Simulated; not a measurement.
Zr2O:
```
CELL_PARAMETERS angstrom
      1.58515     0.91519     5.46394
     -1.58515     0.91519     5.46394
      0.00000    -1.83038     5.46394
ATOMIC_POSITIONS crystal
  Zr 0.75474 0.75474 0.75474
  Zr 0.24526 0.24526 0.24526
  O  0.00000 0.00000 0.00000
```

Relaxed with r²SCAN.

Q: Map the valence electron density (e/Å³), cut off at 3 on the plane through (0.000, 0.000, 0.000) spanned by u = [1, -1, 0] and v = [1, 1, -1] in lattice vectors, from DFT-r²SCAN with PAW potentials.

A: x is the fraction of u, y of v (the angle between them is 90°; rows are the nearest grid lines); atoms in the plane: Zr at (0.50, 0.26), Zr at (0.50, 0.74), O at (0.00, 0.00).
```
|99962000000026999|
|99952000000025999|
|65321000000012356|
|22110112221101122|
|00002489998420000|
|00013899999831000|
|00014999999941000|
|00013899999831000|
|00002599999520000|
|00000012321000000|
|00000000100000000|
|00000000000000000|
|00000000000000000|
|00000000100000000|
|00000012321000000|
|00002599999520000|
|00013899999831000|
|00014999999941000|
|00013899999831000|
|00002489998420000|
|22110112221101122|
|65321000000012356|
|99952000000025999|
|99962000000026999|
```
Scale: ten equal steps from 0.112 (start of '0') to 3.00 (end of '9'), in the order '0123456789'; x runs from 0.000 to 1.00, y from 0.000 (bottom) to 1.00 (top).

The density is the valence pseudo-density with augmentation charge, so density and ELF within about 1 Å of a nucleus are not all-electron values.

Space group R-3m. The start of the workflow was typed in or built on a structure type; neither database checked (COD, Materials Project) lists it. Its standing as an ambient phase is unchecked. Symmetry was held in the r²SCAN relaxation; whether a distortion lowers the energy is not shown. The run is not spin-polarised. The volume moved by -19 % from the start of the relaxation.

Potentials: the earlier of the program's two PAW sets. The files were generated under PBE; for other functionals the program regenerates the frozen cores, and for LDA and PBEsol the local potential too.
